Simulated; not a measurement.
A relaxation computed with an electronic-structure code, from input to last step.

```yaml
crystal:
  lattice:
    - [2.9447868641, 1.7001734886, 4.9557341983]
    - [-2.9447868641, 1.7001734886, 4.9557341983]
    - [0.0, -3.4003469773, 4.9557341983]
  atoms:
    - { symbol: Ta, position: [0.1775, 0.3225, 0.75] }
    - { symbol: Ta, position: [0.75, 0.1775, 0.3225] }
    - { symbol: Ta, position: [0.3225, 0.75, 0.1775] }
    - { symbol: Ta, position: [0.8225, 0.6775, 0.25] }
    - { symbol: Ta, position: [0.25, 0.8225, 0.6775] }
    - { symbol: Ta, position: [0.6775, 0.25, 0.8225] }
    - { symbol: Au, position: [0.5, 0.5, 0.5] }
    - { symbol: Au, position: [0.0, 0.0, 0.0] }
basis:
  ecutwfc: 420
kpoints:
  mp_grid: { grid: [6, 6, 6] }
hamiltonian:
  xc: pbe
scf:
  occupations: { method: gaussian, width: 0.1 }
  lower_state_search: "off"
output:
  forces: true
  stress: true
  eigenvalues: true
relax:
  adjacent_minimum: "off"
  f_tol: 0.04
  max_steps: 70
  cell: { stress_tol: 0.4 }
```

```bash
dft run input.yaml --threads 1 --pin off --max-ram 2560MiB --backend cpu --events-out ev --progress --plain --runs-dir out
```

Computed with an electronic-structure code, DFT PBE, scalar-relativistic, plane waves, PAW.

Of 21 frames 10 are shown, positions in Å and forces in eV/Å; the SCF threshold varies from step to step. Steps run on the plane waves of an earlier cell, with a Pulay correction in the pressure. The basis is chosen afresh for the last frame, the zero of the energies, and at times for earlier ones too; energy and pressure step there, also at an unchanged geometry. Here that happened at step 18 (-33 meV/atom, 2.5 GPa); the frames before carry an error of that size.

```xyz
8
Lattice="2.9448 1.7002 4.9557 -2.9448 1.7002 4.9557 0.0000 -3.4003 4.9557" Properties=species:S:1:pos:R:3:forces:R:3 pbc="T T T" step=1 free_energy_over_end_meV_per_atom=5284.81 pressure_GPa=120.81
Ta   -0.4270   -1.7002    6.1947   -6.7049    0.0000    0.0000
Ta    1.6859    0.4803    6.1947    3.3525   -5.8067    0.0000
Ta   -1.2589    1.2199    6.1947    3.3525    5.8067    0.0000
Ta    0.4270    1.7002    8.6725    6.7049    0.0000    0.0000
Ta   -1.6859   -0.4803    8.6725   -3.3525    5.8067    0.0000
Ta    1.2589   -1.2199    8.6725   -3.3525   -5.8067    0.0000
Au    0.0000    0.0000    7.4336    0.0000    0.0000    0.0000
Au    0.0000    0.0000    0.0000    0.0000    0.0000    0.0000
8
Lattice="3.1694 1.8298 5.3374 -3.1694 1.8298 5.3374 0.0000 -3.6597 5.3374" Properties=species:S:1:pos:R:3:forces:R:3 pbc="T T T" step=3 free_energy_over_end_meV_per_atom=2405.37 pressure_GPa=19.31
Ta   -0.7570   -1.8298    6.6718   -3.3427    0.0000    0.0000
Ta    1.9632    0.2593    6.6718    1.6714   -2.8949    0.0000
Ta   -1.2062    1.5705    6.6718    1.6714    2.8949    0.0000
Ta    0.7570    1.8298    9.3405    3.3427    0.0000    0.0000
Ta   -1.9632   -0.2593    9.3405   -1.6714    2.8949    0.0000
Ta    1.2062   -1.5705    9.3405   -1.6714   -2.8949    0.0000
Au    0.0000    0.0000    8.0061    0.0000    0.0000    0.0000
Au    0.0000    0.0000    0.0000    0.0000    0.0000    0.0000
8
Lattice="3.1993 1.8471 5.2864 -3.1993 1.8471 5.2864 0.0000 -3.6943 5.2864" Properties=species:S:1:pos:R:3:forces:R:3 pbc="T T T" step=5 free_energy_over_end_meV_per_atom=1533.88 pressure_GPa=-6.05
Ta   -1.1894   -1.8471    6.6080   -2.5172    0.0000    0.0000
Ta    2.1944   -0.1065    6.6080    1.2586   -2.1799    0.0000
Ta   -1.0050    1.9536    6.6080    1.2586    2.1799    0.0000
Ta    1.1894    1.8471    9.2511    2.5172    0.0000    0.0000
Ta   -2.1944    0.1065    9.2511   -1.2586    2.1799    0.0000
Ta    1.0050   -1.9536    9.2511   -1.2586   -2.1799    0.0000
Au    0.0000    0.0000    7.9295    0.0000    0.0000    0.0000
Au    0.0000    0.0000    0.0000    0.0000    0.0000    0.0000
8
Lattice="3.1842 1.8384 4.8501 -3.1842 1.8384 4.8501 0.0000 -3.6768 4.8501" Properties=species:S:1:pos:R:3:forces:R:3 pbc="T T T" step=8 free_energy_over_end_meV_per_atom=793.74 pressure_GPa=-3.88
Ta   -1.5989   -1.8384    6.0626   -0.0506    0.0000    0.0000
Ta    2.3916   -0.4655    6.0626    0.0253   -0.0439    0.0000
Ta   -0.7927    2.3039    6.0626    0.0253    0.0439    0.0000
Ta    1.5989    1.8384    8.4877    0.0506    0.0000    0.0000
Ta   -2.3916    0.4655    8.4877   -0.0253    0.0439    0.0000
Ta    0.7927   -2.3039    8.4877   -0.0253   -0.0439    0.0000
Au    0.0000    0.0000    7.2751    0.0000    0.0000    0.0000
Au    0.0000    0.0000    0.0000    0.0000    0.0000    0.0000
8
Lattice="3.2625 1.8836 4.3657 -3.2625 1.8836 4.3657 0.0000 -3.7672 4.3657" Properties=species:S:1:pos:R:3:forces:R:3 pbc="T T T" step=10 free_energy_over_end_meV_per_atom=647.29 pressure_GPa=-1.04
Ta   -1.6628   -1.8836    5.4571   -0.1680    0.0000    0.0000
Ta    2.4626   -0.4982    5.4571    0.0840   -0.1455    0.0000
Ta   -0.7998    2.3818    5.4571    0.0840    0.1455    0.0000
Ta    1.6628    1.8836    7.6399    0.1680    0.0000    0.0000
Ta   -2.4626    0.4982    7.6399   -0.0840    0.1455    0.0000
Ta    0.7998   -2.3818    7.6399   -0.0840   -0.1455    0.0000
Au    0.0000    0.0000    6.5485    0.0000    0.0000    0.0000
Au    0.0000    0.0000    0.0000    0.0000    0.0000    0.0000
8
Lattice="3.3568 1.9381 3.8911 -3.3568 1.9381 3.8911 0.0000 -3.8761 3.8911" Properties=species:S:1:pos:R:3:forces:R:3 pbc="T T T" step=12 free_energy_over_end_meV_per_atom=415.49 pressure_GPa=0.97
Ta   -1.7410   -1.9381    4.8638   -0.1692    0.0000    0.0000
Ta    2.5489   -0.5387    4.8638    0.0846   -0.1465    0.0000
Ta   -0.8079    2.4768    4.8638    0.0846    0.1465    0.0000
Ta    1.7410    1.9381    6.8094    0.1692    0.0000    0.0000
Ta   -2.5489    0.5387    6.8094   -0.0846    0.1465    0.0000
Ta    0.8079   -2.4768    6.8094   -0.0846   -0.1465    0.0000
Au    0.0000    0.0000    5.8366    0.0000    0.0000    0.0000
Au    0.0000    0.0000    0.0000    0.0000    0.0000    0.0000
8
Lattice="3.4748 2.0062 3.4078 -3.4748 2.0062 3.4078 0.0000 -4.0124 3.4078" Properties=species:S:1:pos:R:3:forces:R:3 pbc="T T T" step=14 free_energy_over_end_meV_per_atom=135.60 pressure_GPa=4.26
Ta   -1.8222   -2.0062    4.2597    0.2288    0.0000    0.0000
Ta    2.6485   -0.5750    4.2597   -0.1144    0.1982    0.0000
Ta   -0.8263    2.5812    4.2597   -0.1144   -0.1982    0.0000
Ta    1.8222    2.0062    5.9636   -0.2288    0.0000    0.0000
Ta   -2.6485    0.5750    5.9636    0.1144   -0.1982    0.0000
Ta    0.8263   -2.5812    5.9636    0.1144    0.1982    0.0000
Au    0.0000    0.0000    5.1117    0.0000    0.0000    0.0000
Au    0.0000    0.0000    0.0000    0.0000    0.0000    0.0000
8
Lattice="3.6325 2.0972 3.1079 -3.6325 2.0972 3.1079 0.0000 -4.1945 3.1079" Properties=species:S:1:pos:R:3:forces:R:3 pbc="T T T" step=17 free_energy_over_end_meV_per_atom=40.99 pressure_GPa=0.08
Ta   -1.8483   -2.0972    3.8849    0.0012    0.0000    0.0000
Ta    2.7404   -0.5521    3.8849   -0.0006    0.0010    0.0000
Ta   -0.8921    2.6493    3.8849   -0.0006   -0.0010    0.0000
Ta    1.8483    2.0972    5.4389   -0.0012    0.0000    0.0000
Ta   -2.7404    0.5521    5.4389    0.0006   -0.0010    0.0000
Ta    0.8921   -2.6493    5.4389    0.0006    0.0010    0.0000
Au    0.0000    0.0000    4.6619    0.0000    0.0000    0.0000
Au    0.0000    0.0000    0.0000    0.0000    0.0000    0.0000
8
Lattice="3.6758 2.1222 3.0620 -3.6758 2.1222 3.0620 0.0000 -4.2445 3.0620" Properties=species:S:1:pos:R:3:forces:R:3 pbc="T T T" step=19 free_energy_over_end_meV_per_atom=1.23 pressure_GPa=0.63
Ta   -1.8531   -2.1222    3.8275   -0.0003    0.0000    0.0000
Ta    2.7645   -0.5437    3.8275    0.0002   -0.0003    0.0000
Ta   -0.9114    2.6659    3.8275    0.0002    0.0003    0.0000
Ta    1.8531    2.1222    5.3585    0.0003    0.0000    0.0000
Ta   -2.7645    0.5437    5.3585   -0.0002    0.0003    0.0000
Ta    0.9114   -2.6659    5.3585   -0.0002   -0.0003    0.0000
Au    0.0000    0.0000    4.5930    0.0000    0.0000    0.0000
Au    0.0000    0.0000    0.0000    0.0000    0.0000    0.0000
8
Lattice="3.6989 2.1355 3.0322 -3.6989 2.1355 3.0322 0.0000 -4.2711 3.0322" Properties=species:S:1:pos:R:3:forces:R:3 pbc="T T T" step=21 free_energy_over_end_meV_per_atom=0.00 pressure_GPa=0.07
Ta   -1.8528   -2.1355    3.7903    0.0016    0.0000    0.0000
Ta    2.7758   -0.5368    3.7903   -0.0008    0.0014    0.0000
Ta   -0.9230    2.6724    3.7903   -0.0008   -0.0014    0.0000
Ta    1.8528    2.1355    5.3064   -0.0016    0.0000    0.0000
Ta   -2.7758    0.5368    5.3064    0.0008   -0.0014    0.0000
Ta    0.9230   -2.6724    5.3064    0.0008    0.0014    0.0000
Au    0.0000    0.0000    4.5483    0.0000    0.0000    0.0000
Au    0.0000    0.0000    0.0000    0.0000    0.0000    0.0000
```

The start puts this composition into another compound's structure type, which needn't suit it. At the end the space group is Pm-3n (tolerance 0.05 Å).

The run took 3.3 min on 1 thread of Intel(R) Xeon(R) 6975P-C (Granite Rapids), on a shared host, peak memory 0.64 GiB.

The k mesh is coarse. Spin–orbit coupling is left out, which can shift energies with elements as heavy as these.